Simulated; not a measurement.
Starting cell, MoP (WC type, space group P-6m2):

```yaml
crystal:
  lattice:
    - [3.20627, 0.00000, 0.00000]
    - [-1.60314, 2.77671, 0.00000]
    - [0.00000, 0.00000, 3.17380]
  atoms:
    - { symbol: Mo, position: [0.00000, 0.00000, 0.00000] }
    - { symbol: P, position: [0.66667, 0.33333, 0.50000] }
```

In this cell atom 1 (Mo, nearest neighbour P at 2.438 Å; its periodic images, 3.2 Å or more away, move with it) is moved by s along Cartesian [110], unit vector (0.707, 0.707, 0.000); all other atoms and the cell stay fixed.

All values below come from PBEsol (plane waves to 420 eV, PAW, scalar-relativistic). k mesh 13×13×12 (Γ-centred), Fermi-Dirac smearing 0.05 eV. E stands for the smeared free energy. With partly filled bands, energies and forces of such displacements shift with the k mesh and the smearing. F⊥ is the part of the force across the line. MoP is run without spin polarisation. MoP was relaxed with its symmetry unable to fall. The zero of ΔE is the undisplaced structure.

```json
[
 {"s (Å)": "-0.490", "|F⊥| (eV/Å)": "1.557", "ΔE (meV/cell)": "1367"},
 {"s (Å)": "-0.392", "|F⊥| (eV/Å)": "1.046", "ΔE (meV/cell)": "941"},
 {"s (Å)": "-0.294", "|F⊥| (eV/Å)": "?", "ΔE (meV/cell)": "560"},
 {"s (Å)": "-0.196", "|F⊥| (eV/Å)": "?", "ΔE (meV/cell)": "260"},
 {"s (Å)": "-0.098", "|F⊥| (eV/Å)": "0.066", "ΔE (meV/cell)": "67"},
 {"s (Å)": "0.000", "|F⊥| (eV/Å)": "0.000", "ΔE (meV/cell)": "0"},
 {"s (Å)": "0.098", "|F⊥| (eV/Å)": "0.066", "ΔE (meV/cell)": "71"},
 {"s (Å)": "0.196", "|F⊥| (eV/Å)": "?", "ΔE (meV/cell)": "296"},
 {"s (Å)": "0.294", "|F⊥| (eV/Å)": "0.618", "ΔE (meV/cell)": "680"},
 {"s (Å)": "0.392", "|F⊥| (eV/Å)": "?", "ΔE (meV/cell)": "1220"},
 {"s (Å)": "0.490", "|F⊥| (eV/Å)": "1.674", "ΔE (meV/cell)": "1897"}
]
```

Q: Fill in the missing entries.

A: 
- -0.294, |F⊥| (eV/Å): 0.608
- -0.196, |F⊥| (eV/Å): 0.274
- 0.196, |F⊥| (eV/Å): 0.275
- 0.392, |F⊥| (eV/Å): 1.082

(For displaced atoms, the force is minus the slope of the energy, and its curvature is a force constant, which sets phonon frequencies.)
